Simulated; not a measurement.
BaAlHO2 in space group P4/mmm (No. 123; Ba on 1d, Al on 1a, O on 2f, H on 1b), DFT-PBE with PAW potentials. The conduction-band minimum lies at Z, with 1 equivalent valley. Second derivatives d²E/dk² of the lowest band at one valley (eV·Å²), along Cartesian directions:

```
direction  d²E/dk²
---------  -------
[100]        17.40
[010]        17.40
[001]        30.39
[110]        17.40
[101]        23.90
[011]        23.90
```

### Question
Find the principal effective masses, the density-of-states mass and the conductivity mass.

### Answer
Off-diagonal terms follow from H_xy = H[110] − (H_xx + H_yy)/2, and m*/mₑ = 7.620 eV·Å² over each eigenvalue: 0.25, 0.44, 0.44. One valley's DOS mass (m₁m₂m₃)^(1/3) = 0.36, conductivity mass 3/(Σ 1/mᵢ) = 0.35 mₑ.

### Question
What effective density of states Nc follows at 300 K for parabolic valleys?

### Answer
Nc = 2.509e19 × 1 × (0.36)^(3/2) ≈ 5.4e18 cm⁻³.

The start of the workflow was typed in or built on a structure type; neither database checked (COD, Materials Project) lists it. Whether it is the stable phase at ambient conditions was not checked. The PBE relaxation kept the symmetry of its start; whether a distortion lowers the energy is not shown. Scalar-relativistic: spin–orbit coupling is off unless named, which matters more the heavier the elements.

Potentials: the earlier of the program's two PAW sets.

Edges and masses are those of Kohn–Sham bands, whose gap is no quasiparticle gap.
